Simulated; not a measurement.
BaO:
```yaml
crystal:
  lattice:
    - [0.00000, 2.77184, 2.77184]
    - [2.77184, 0.00000, 2.77184]
    - [2.77184, 2.77184, 0.00000]
  atoms:
    - { symbol: Ba, position: [0.00000, 0.00000, 0.00000] }
    - { symbol: O, position: [0.50000, 0.50000, 0.50000] }
```

The unnamed program at the r²SCAN level (PAW) gives a gap of 2.38 eV without spin–orbit coupling, maximum at X, minimum at X.

Q: What happens when spin–orbit coupling is switched on?

A: The gap falls by 0.04 eV, to 2.34 eV; maximum at X, minimum at X.

Q: Give the electron effective mass with spin–orbit coupling.

A: 0.39, 0.39, 1.2 mₑ (principal values).

Q: Give the hole effective mass with spin–orbit coupling.

A: 0.45, 2.4, 2.4 mₑ (principal values).

Space group Fm-3m (rock salt). The r²SCAN relaxation kept the symmetry of its start.

Potentials: the earlier of the program's two PAW sets. The files were generated under PBE; for other functionals the program regenerates the frozen cores, and for LDA and PBEsol the local potential too.
